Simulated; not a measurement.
PdCl$_{2}$:
```yaml
crystal:
  lattice:
    - [3.54609, 0.00000, 0.00000]
    - [0.00000, 10.50831, 0.00000]
    - [0.00000, 0.00000, 3.34665]
  atoms:
    - { symbol: Pd, position: [0.00000, 0.00000, 0.50000] }
    - { symbol: Pd, position: [0.50000, 0.50000, 0.00000] }
    - { symbol: Cl, position: [0.63933, 0.63926, 0.50000] }
    - { symbol: Cl, position: [0.36067, 0.36074, 0.50000] }
    - { symbol: Cl, position: [0.86067, 0.13926, 0.00000] }
    - { symbol: Cl, position: [0.13933, 0.86074, 0.00000] }
```

Cartesian axes are those of the cell as given.

**Question.** Give the high-frequency dielectric tensor and the Born effective charge tensors of the independent atoms from DFPT, plane-wave PAW LDA.

**Answer.** 
ε∞:
```
4.24  0.00  0.00
0.00  7.06  0.00
0.00  0.00  8.90
```
Z* of atom 1 (Pd), rows: field, columns: displacement, in e:
```
 0.27  -0.13   0.00
-0.37   0.80   0.00
 0.00   0.00   2.68
```
Z* of atom 3 (Cl), rows: field, columns: displacement, in e:
```
-0.14   0.04   0.00
 0.00  -0.40   0.00
 0.00   0.00  -1.34
```

Static charges for comparison (Bader): Pd1 +0.55, Cl3 -0.28 e. Born charges measure polarisation by displacement and can exceed these by far.

Space group Pnnm. The first step of the workflow began from a Materials Project structure, measured or hypothetical; the Crystallography Open Database files this formula in space group No. 58, but the cells were not matched. Its standing as an ambient phase is unchecked. The LDA relaxation kept the symmetry of its start; whether a distortion lowers the energy is not shown. No spin polarisation was allowed. A crystal of weakly bound chains computed without a dispersion correction: the cell and the soft elastic constants depend strongly on that. Scalar-relativistic: spin–orbit coupling is off unless named, which matters more the heavier the elements.

Potentials: the later of the program's two PAW sets.
